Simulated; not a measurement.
TaRh3, DFT, PBEsol, all-electron PAW with datasets made for the crystal, scalar-relativistic, run on 1 thread of Arm Neoverse V2 on a shared host.

The geometry is COD entry 1537859, unchecked; take it as a test cell. The listed cell was then made from it by scaling, straining or moving an atom.

Command: `dft run input.yaml --threads 1 --pin off --max-ram 4096MiB --backend cpu --events-out ev --progress --plain --runs-dir out`

```yaml
crystal:
  lattice:
    - [3.7828, 0.0, 0.0]
    - [0.0, 3.7828, 0.0]
    - [0.0, 0.0, 3.86]
  atoms:
    - { symbol: Ta, position: [0.0, 0.0, 0.0] }
    - { symbol: Rh, position: [0.0, 0.5, 0.5] }
    - { symbol: Rh, position: [0.5, 0.0, 0.5] }
    - { symbol: Rh, position: [0.5, 0.5, 0.0] }
kpoints:
  mp_grid: { grid: [9, 9, 9] }
scf:
  occupations: { method: fermi_dirac, width: 0.08 }
hamiltonian:
  xc: pbesol
  pseudopotentials: { kind: all_electron, datasets: crystal }
output:
  forces: true
  stress: true
  eigenvalues: true
  efg: { contact_densities: true }
```

Task: How large is the problem that the program sets up?

Result: 75 irreducible k-points, 595 plane waves at Γ, 41 bands.

Task: Estimate the wall time and the peak memory.

Result: 78 s of wall time for 12 SCF iterations, with a peak of 1.5 GiB. Times on shared machines scatter by tens of per cent.

Task: And the same cell and mesh by PAW (frozen-core files), asked for forces, stress, eigenvalues, efg, on the same hardware?

Result: 8.9 s, peak memory 0.46 GiB.
